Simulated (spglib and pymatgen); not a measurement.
## TlBiS$_{2}$ in R-3m

Space group R-3m, hexagonal axes (No. 166); a = b = 4.123 Å, c = 22.222 Å, α = β = 90.00°, γ = 120.00°

```json
[
 {"atom": "Tl", "site": "3b", "symmetry": "-3m", "x": "0.0000", "y": "0.0000", "z": "0.5000"},
 {"atom": "Bi", "site": "3a", "symmetry": "-3m", "x": "0.0000", "y": "0.0000", "z": "0.0000"},
 {"atom": "S", "site": "6c", "symmetry": "3m", "x": "0.0000", "y": "0.0000", "z": "0.2631"}
]
```

### Question
Describe the stacking of atomic layers parallel to (012) and the surface mesh of an ideal cut.

### Answer
Surface mesh 4.123 Å × 7.780 Å, angle 90.0°, area 32.08 Å². The stacking repeats (up to a lateral shift) every 3.399 Å. Layers (atoms within 0.1 Å grouped), per mesh:

```csv
layer,height (Å),atoms,gap to next (Å)
1,0.00,S,0.18
2,0.18,S,1.61
3,1.79,Tl Bi,1.61
```

The structure is the DFT-relaxed one (GGA, GGA+U or r2SCAN) of Materials Project entry mp-554310. By spglib and pymatgen, symprec 0.01 Å.
